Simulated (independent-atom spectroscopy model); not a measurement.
# Pr₂Ni₂I: electron backscattering and penetration

Material: Pr₂Ni₂I, density 6.919 g/cm³ (from a DFT-relaxed cell). Monte Carlo simulation with 6000 electron tracks, free-atom Dirac elastic cross sections and the Joy-Luo stopping power; no straggling, secondaries or channelling.

Beam tilt 45° from the normal.

```
beam (keV)  backscatter coefficient  mean exit energy / beam energy  depth holding 99 % of tracks (nm)  median deposition depth (nm)  radius holding 90 % of exits (nm)
         3                     0.47                            0.74                                 71                            18                                 38
         5                     0.49                            0.76                                150                            39                                 82
        30                     0.51                            0.78                               2500                           680                               1400
```

Run: 1.4 s of CPU time on 1 thread of Intel(R) Xeon(R) Processor @ 2.60GHz (shared host), peak memory 0.87 GiB.
